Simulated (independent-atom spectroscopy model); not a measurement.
# Ba₂YOsO₆: X-ray fluorescence

Material: Ba₂YOsO₆, density 7.11 g/cm³ (from a DFT-relaxed cell). Simulated primary fluorescence of a thick homogeneous sample (Sherman equation, xraylib cascade cross sections); no secondary enhancement or detector response. Only a fixed set of main lines is modelled (Kα, Kβ; from Sc Lℓ, Lη, Lα, Lβ1-4,6,15, Lγ1-3; from Gd Mα and Mβ, which are rough), and Siegbahn partners within 80 eV are merged at their weighted mean. Lines under 1 keV or 0.3 % are left out.

Conditions: 20.216 keV photons, incidence 45°, take-off 45° from the surface.

| energy (keV) | assignment | relative intensity | depth (μm) |
| --- | --- | --- | --- |
| 1.909 | Os Mα1,2 | 0.46 | 0.59 |
| 4.465 | Ba Lα1,2 | 1.9 | 2.0 |
| 4.827 | Ba Lβ1 | 1.4 | 2.4 |
| 4.897 | Ba Lβ3,4 | 0.90 | 2.5 |
| 5.157 | Ba Lβ2,15 | 0.42 | 2.8 |
| 7.822 | Os Lℓ | 0.90 | 3.7 |
| 8.904 | Os Lα1,2 | 24.7 | 4.9 |
| 9.336 | Os Lη | 0.45 | 5.4 |
| 10.176 | Os Lβ4 | 2.6 | 6.4 |
| 10.217 | Os Lβ6 | 0.38 | 6.4 |
| 10.354 | Os Lβ1 | 20.5 | 6.6 |
| 10.511 | Os Lβ3 | 3.3 | 6.8 |
| 10.596 | Os Lβ2,15 | 6.3 | 6.9 |
| 12.096 | Os Lγ1 | 4.1 | 7.0 |
| 12.466 | Os Lγ2,3 | 1.5 | 6.6 |
| 14.933 | Y Kα1,2 | 100.0 | 8.6 |
| 16.734 | Y Kβ1,3 | 19.3 | 10 |
| 17.013 | Y Kβ2 | 2.7 | 11 |

The depth is the 1/e sampling depth of each line in this geometry.

Question: How do the shares of the listed intensity compare with the atomic fractions?

Answer: Y: 63.7 % of the intensity, 10.0 % of the atoms; Os: 34.0 % of the intensity, 10.0 % of the atoms; Ba: 2.4 % of the intensity, 20.0 % of the atoms. Excitation, fluorescence yield and absorption in the matrix differ from line to line. No peak is listed for O (not excited, outside the range or under the cut).
